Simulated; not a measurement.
Crystals of one space group, with the same sites and like axis ratios (P4/nmm), relaxed and computed with an electronic-structure code at the r²SCAN level (PAW).

```
crystal  a (Å)  V (Å³/atom)                               spin order and moments (μB)  ΔH_f (eV/atom)
-------  -----  -----------  --------------------------------------------------------  --------------
Cr2C     3.144         9.29  ferromagnetic; net 0.51 per atom; largest site about 1.8            0.31
Zr2C     3.634        15.36                                        not spin-polarised            0.00
Hf2C     3.607        14.86                                        not spin-polarised            0.11
Ta2C     3.502        13.30                                        not spin-polarised            0.33
```

Spin orders computed, not proven ground states: Cr2C, P4/nmm (Cr on 2a, Cr on 2c, C on 2c) ferromagnetic. Constructed cells (a structure type filled with these elements, in neither database checked): Cr2C, P4/nmm (Cr on 2a, Cr on 2c, C on 2c); Zr2C, P4/nmm (Zr on 2a, Zr on 2c, C on 2c); Hf2C, P4/nmm (Hf on 2a, Hf on 2c, C on 2c); Ta2C, P4/nmm (Ta on 2a, Ta on 2c, C on 2c). All cells were relaxed under the symmetry of their starts (and spin orders); stability against distortions was not tested throughout. Rows with no word on spin ran without spin polarisation. Spin–orbit coupling is left out wherever it is not named.

Potentials: the earlier of the program's two PAW sets.

Formation energies count from the lowest solids of the elements computed at the same level, not from gases.
